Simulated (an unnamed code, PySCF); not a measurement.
A molecule has these computed properties:

| Item | Result |
|---|---|
| orbital gap (PBE/def2-TZVPD, PySCF; gas phase, geometry B3LYP-D3(BJ)/def2-TZVP) | 3.78 eV |
| mean static polarisability (ωB97X/def2-TZVPD, PySCF; gas phase, geometry B3LYP-D3(BJ)/def2-TZVP) | 41.6 bohr³ |
| vertical electron affinity (to the doublet; negative means unbound) (CCSD(T)/CBS(def2-TZVPPD,def2-QZVPPD), the unnamed code; geometry B3LYP-D3(BJ)/def2-TZVP (unnamed code). Frozen core, no spin-orbit coupling) | 6.72 eV |
| orbital gap (B3LYP/def2-TZVPD, PySCF; gas phase, geometry PBE0-D3(BJ)/def2-TZVP) | 5.31 eV |
| mean static polarisability (PBE0/def2-TZVPD, PySCF; gas phase, geometry B3LYP-D3(BJ)/def2-TZVP) | 41.7 bohr³ |
| highest occupied level (r2SCAN/def2-TZVPD, PySCF; gas phase, geometry PBE0-D3(BJ)/def2-TZVP) | -13.72 eV |
| orbital gap (r2SCAN/def2-TZVPD, PySCF; gas phase, geometry PBE0-D3(BJ)/def2-TZVP) | 4.38 eV |
| vertical ionisation energy (to the doublet) (CCSD(T)/CBS(def2-TZVPPD,def2-QZVPPD), the unnamed code; geometry B3LYP-D3(BJ)/def2-TZVP (unnamed code). Frozen core, no spin-orbit coupling) | 17 eV |
| orbital gap (PBE0/def2-TZVPD, PySCF; gas phase, geometry B3LYP-D3(BJ)/def2-TZVP) | 5.72 eV |

Task: Identify it.
A) HCl2Si+ (SMILES Cl[SiH+]Cl)
B) H2PbS (SMILES [SH][PbH])
C) ClPb+ (SMILES [Cl][Pb+])
D) H3NPb (SMILES [NH2][PbH])

Result: C, ClPb+ (SMILES [Cl][Pb+]). The others differ: H3NPb (SMILES [NH2][PbH]) has highest occupied level -5.93 eV (r2SCAN/def2-TZVPD, PySCF; gas phase, geometry B3LYP-D3(BJ)/def2-TZVP) and orbital gap 3.41 eV (r2SCAN/def2-TZVPD, PySCF; gas phase, geometry B3LYP-D3(BJ)/def2-TZVP); HCl2Si+ (SMILES Cl[SiH+]Cl) has orbital gap 4.78 eV (PBE/def2-TZVPD, PySCF; gas phase, geometry TPSSh-D3(BJ)/def2-TZVP) and orbital gap 7.07 eV (PBE0/def2-TZVPD, PySCF; gas phase, geometry PBE0-D3(BJ)/def2-TZVP); H2PbS (SMILES [SH][PbH]) has orbital gap 2.66 eV (PBE/def2-TZVPD, PySCF; gas phase, geometry PBE0-D3(BJ)/def2-TZVP) and orbital gap 4.33 eV (PBE0/def2-TZVPD, PySCF; gas phase, geometry PBE0-D3(BJ)/def2-TZVP).

The unnamed code is a quantum-chemistry and plane-wave program.
